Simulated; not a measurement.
**Computed energy against volume: MgO (space group P3m1)**

MgO (space group P3m1)

```
MgO
1.0
    3.26525     0.00000     0.00000
   -1.63263     2.82779     0.00000
    0.00000     0.00000    15.50942
Mg O
6 6
Cartesian
  0.00000   1.88519   5.45760
  0.00000   1.88519   0.32118
  1.63263   0.94260   2.88940
  1.63263   0.94260   8.03526
  1.63263   0.94260  13.22182
  0.00000   0.00000  10.64407
  0.00000   1.88519   2.30040
  0.00000   1.88519   7.43741
  1.63263   0.94260  15.22172
  1.63263   0.94260   4.86860
  1.63263   0.94260  10.03515
  0.00000   0.00000  12.62391
```

Equation-of-state scan: isotropic scaling of the cell above, V₀ being its volume. The atoms relax within the cell's symmetry.

All values below come from PBEsol (plane waves to 420 eV, PAW, scalar-relativistic). k mesh 9×9×2 (Γ-centred), Fermi-Dirac smearing 0.05 eV. E stands for the smeared free energy. Stress and pressure are positive under compression. With the shape held, the modulus is that of even scaling; a crystal free to change shape is softer. MgO was relaxed with its symmetry unable to fall. The relaxation of MgO began in Cm and ended in this group. This structure of MgO comes from the Materials Project and wasn't matched to a measured cell, so whether it has been observed is unchecked; the measured ambient cells at hand have space group No. 225. The zero of ΔE is the relaxed starting cell.

| V/V₀ | ΔE (kJ/mol of atoms) | P (GPa) |
|---|---|---|
| 0.840 | 14.74 | 29.7 |
| 0.872 | 8.87 | 21.6 |
| 0.904 | 4.70 | 14.8 |
| 0.936 | 1.97 | 9.1 |
| 0.968 | 0.46 | 4.2 |
| 1.000 | 0.00 | 0.0 |
| 1.032 | 0.41 | -3.5 |
| 1.064 | 1.59 | -6.6 |
| 1.096 | 3.39 | -9.1 |
| 1.128 | 5.75 | -11.3 |
| 1.160 | 8.57 | -13.2 |

Summary:

```
Quantity                                                                       Result
---------------------------------------------------------------------  --------------
Pressure at the smallest volume                                              29.7 GPa
Energy cost of the largest compression                                 152.7 meV/atom
Energy cost of the largest expansion                                    88.8 meV/atom
Bulk modulus at fixed cell shape B₀ (third-order Birch-Murnaghan fit)         120 GPa
Pressure derivative B₀′ (fit)                                                     4.0
Equilibrium volume of the fit                                           11.93 Å³/atom
Pressure for 5 % compression (fit)                                            6.8 GPa
```

(A scan under strain: stresses follow from slopes of the energy per volume, elastic moduli from its curvatures.)
